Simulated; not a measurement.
According to DFT-PBE with PAW potentials, LaGe$_{2}$Ru$_{2}$ in the tetragonal phase (I4/mmm; La on 2a, Ge on 4e, Ru on 4d) relaxes to a = 4.325 Å, c = 10.193 Å. Against the elements it lies at -664 meV/atom, with no fitted shifts.

Electronic character: metallic (no gap).

The workflow started from a Materials Project entry (that database holds measured and hypothetical structures alike); the Crystallography Open Database copy checked does not list it. Its standing as an ambient phase is unchecked. The PBE relaxation kept the symmetry of its start; whether a distortion lowers the energy is not shown. No spin polarisation was allowed. The references are the lowest solids computed at this level, not always the standard phases. Scalar-relativistic: spin–orbit coupling is off unless named, which matters more the heavier the elements.

Potentials: the later of the program's two PAW sets.
